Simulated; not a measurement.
Relaxed TiO2 (space group C2/m):

```
CELL_PARAMETERS angstrom
      6.03074    -1.84910     0.00000
      6.03074     1.84910     0.00000
     -1.88748     0.00000     6.19027
ATOMIC_POSITIONS crystal
  Ti 0.80476 0.80476 0.71518
  Ti 0.19524 0.19524 0.28482
  Ti 0.10098 0.10098 0.70821
  Ti 0.89902 0.89902 0.29179
  O  0.05844 0.05844 0.37032
  O  0.94156 0.94156 0.62968
  O  0.63820 0.63820 0.70481
  O  0.36180 0.36180 0.29519
  O  0.13386 0.13386 0.00347
  O  0.86614 0.86614 0.99653
  O  0.73647 0.73647 0.34967
  O  0.26353 0.26353 0.65033
```

A phonon eigenvector at Γ is frozen into this cell: atom i moves by Q times the vector below, so Q is the largest atomic displacement, in Å. The cell is held.

```csv
atom,x,y,z
Ti1,0.000,-0.397,0.000
Ti2,0.000,0.397,0.000
Ti3,0.000,0.019,0.000
Ti4,0.000,-0.019,0.000
O5,0.000,-1.000,0.000
O6,0.000,1.000,0.000
O7,0.000,-0.152,0.000
O8,0.000,0.152,0.000
O9,0.000,-0.277,0.000
O10,0.000,0.277,0.000
O11,0.000,0.116,0.000
O12,0.000,-0.116,0.000
```

Level of theory: LDA (plane waves to 420 eV, PAW, scalar-relativistic). k mesh 8×8×5 (Γ-centred), Fermi-Dirac smearing 0.05 eV. This structure of TiO2 comes from the Materials Project and wasn't matched to a measured cell, so whether it has been observed is unchecked; the measured ambient cells at hand have space group No. 60 or 61 or 136 or 141. TiO2 is run without spin polarisation. TiO2 was relaxed with its symmetry unable to fall.

| Q (Å) | −dE/dQ from forces (eV/Å) |
|---|---|
| -0.280 | 3.276 |
| -0.233 | 2.569 |
| -0.187 | 1.938 |
| -0.140 | 1.377 |
| -0.093 | 0.879 |
| -0.047 | 0.427 |
| 0.000 | 0.000 |
| 0.047 | -0.427 |
| 0.093 | -0.879 |
| 0.140 | -1.377 |
| 0.187 | -1.938 |
| 0.233 | -2.569 |
| 0.280 | -3.276 |

Question: What harmonic wavenumber does the curvature at Q = 0 give?

Answer: 220 cm⁻¹. E″ = 9.07 eV/Å², M = Σ mᵢ|uᵢ|² = 50.7 u, ν̃ = 521.5·√(|E″|/M).

(For displaced atoms, the force is minus the slope of the energy, and its curvature is a force constant, which sets phonon frequencies.)
